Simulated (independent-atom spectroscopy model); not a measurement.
**Neutron scattering length density of HfSi**

Material: HfSi, density 10.11 g/cm³ (from a cell in the Crystallography Open Database). Computed from tabulated neutron scattering lengths and cross sections; absorption goes as the wavelength, and magnetic scattering is left out. The compound holds a resonant absorber, so the scattering length and the 1/v rule are uncertain.

Wavelength 4.75 Å.

* Scattering length density: 3.51 × 10⁻⁶ Å⁻²
* Absorption coefficient: 8.12 cm⁻¹
* Incoherent coefficient: 0.0767 cm⁻¹
* N × coherent cross section (no crystal structure): 0.288 cm⁻¹
* 1/e length, absorption and incoherent: 1.22 mm
* X-ray scattering length density at Cu Kα (rₑNΣf₁, Henke): 66.5 × 10⁻⁶ Å⁻²
